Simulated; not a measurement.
This cell of Mg₂Si (antifluorite type, space group Fm-3m) is off equilibrium:

```
Mg2Si
1.0
    0.00000     6.36442     6.36442
    3.18221     3.18221     6.36442
    3.18221     3.18221     0.00000
Si Mg
2 4
Direct
  0.00000   0.00000   0.00000
  0.50000   0.00000   0.00000
  0.00000   0.27357   0.22643
  0.50000   0.22643   0.27357
  0.00000   0.77357   0.72643
  0.50000   0.72643   0.77357
```

All values below come from PBE (plane waves to 420 eV, PAW, scalar-relativistic). k mesh 9×9×9 (Γ-centred), Fermi-Dirac smearing 0.05 eV. Compression counts positive. Mg2Si was relaxed with its symmetry unable to fall. The PAW data are the program's earlier set.

Problem. Predict the force on every atom, in eV/Å.

Solution. 
```csv
atom,Fx,Fy,Fz
Si1,0.000,0.000,0.000
Si2,0.000,0.000,0.000
Mg3,0.000,0.000,-0.306
Mg4,0.000,0.000,0.306
Mg5,0.000,0.000,-0.306
Mg6,0.000,0.000,0.306
```

(A displaced cell: forces are minus the slopes of the energy, force constants its curvatures, and phonons follow from these.)
